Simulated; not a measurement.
A slice through BaHfO3 (cubic perovskite). The slice is one period of a {100} plane (indices of the conventional cell) through atoms, with edges u (4.12 Å) and v (4.12 Å, at 90° to u); positions are given as fractions (u, v).

The numbers are results of LDA (plane waves to 420 eV, PAW, scalar-relativistic), not measurements. k mesh 8×8×8. Near the nuclei the fields are pseudised (PAW); where an atom keeps semicore shells as valence, they peak there. BaHfO3 is run without spin polarisation. BaHfO3 was relaxed with its symmetry unable to fall. Spin-orbit coupling is left out, though Hf is heavy. The relaxation of BaHfO3 began in P4mm and ended in this group.

```
|####*+===+*#%%@@@@@%%#*+===+*###|
|###**+====*##%@@@@@%##*====+**##|
|#***+==-==+*#%%%@%%%#*+==-==+***|
|**+++=---==+*##%%%##*+==---=+++*|
|+++==-----=++*#####*++=-----==++|
|====---:::-==+*****+==-:::---===|
|-----::::::-===+++===-::::::----|
|-::::::::::--=======--::::::::::|
|::::....:::---=====---:::....:::|
|........::---=======---::.......|
|........::--==+++++==--::.......|
|     ...:--=++*****++=--:...    |
|     ..::-==+**###**+==-::..    |
|     ..::-=++*#####*++=-::..    |
|     ..::-=+**#####**+=-::..    |
|     ..:--=+*#######*+=--:..    |
|     ..::-=+**#####**+=-::..    |
|     ..::-=++*#####*++=-::..    |
|     ..::-==+**###**+==-::..    |
|     ...:--=++*****++=--:...    |
|........::--==+++++==--::.......|
|........::---=======---::.......|
|::::....:::---=====---:::....:::|
|-::::::::::--=======--::::::::::|
|-----::::::-===+++===-::::::----|
|====---:::-==+*****+==-:::---===|
|+++==-----=++*#####*++=-----==++|
|**+++=---==+*##%%%##*+==---=+++*|
|#***+==-==+*#%%%@%%%#*+==-==+***|
|###**+====*##%@@@@@%##*====+**##|
|####*+===+*#%%@@@@@%%#*+===+*###|
|####*+===+*#%@@@@@@@%#*+===+*###|
```
Scale: ten equal steps from -1.48 (start of ' ') to 1.55 (end of '@'), in the order ' .:-=+*#%@'. Values: log₁₀ of the valence density in e/Å³. The map has 32 points along u (one character each, u = 0 at the left) and 32 along v (v = 0 in the bottom row). The scale is logarithmic, as a density can span decades between atoms and voids.

Q: Where are the atoms on this slice, and which are they?

A: Hf at (0.50, 0.00); O at (0.50, 0.50); O at (0.00, 0.00).
